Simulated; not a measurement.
The relaxed structure here is a generated cell of MoPt: the first start was made by placing the elements on the sites of a structure type, and the end was not matched to a known phase here, so it may be hypothetical.

One stationary structure of MoPt. Space group P4/mmm (No. 123). Computed with PBE (plane waves to 420 eV, PAW, scalar-relativistic).

```xyz
2
Lattice="3.4326 0.0000 0.0000 0.0000 3.4326 0.0000 0.0000 0.0000 2.7034" Properties=species:S:1:pos:R:3 pbc="T T T"
Pt     1.7163     1.7163     0.0000
Mo     0.0000     0.0000     1.3517
```

| Property | Result |
|---|---|
| Volume per atom | 15.93 Å³ |
| Band gap | no gap (metallic) |
| Density of states at the Fermi level | about 1.2 states/eV/atom (0.05 eV Fermi–Dirac broadening, 14×14×17 k-mesh) |
| Shortest distances | Mo–Mo 2.70 Å; Pt–Pt 2.70 Å; Mo–Pt 2.78 Å |
| k-mesh | 14×14×17 |

Band energies at high-symmetry points (eV from the Fermi level; labels of this space group; no spin-orbit coupling), from −5 eV up to 1.3 eV:

```csv
point,energies
Γ,-4.49 -2.30 -2.30 -1.95 0.94
X,-4.68 -3.64 -3.02 -2.21 -1.86 -1.75 -1.51 1.09
M,-3.17 -2.96 -2.96 -2.15 -1.73 -0.51 -0.51 1.08
Z,-4.72 -4.38 -4.38 -4.02 -3.48 -2.83 -1.97 -1.97 -1.74 0.29
R,-1.94 0.66 0.78 0.95
A,-3.90 -3.62 -3.62 -2.49 -1.83 -1.20
```

No spin polarisation in the result.

The run could not lose the symmetry of its start, so the end can be a saddle point.
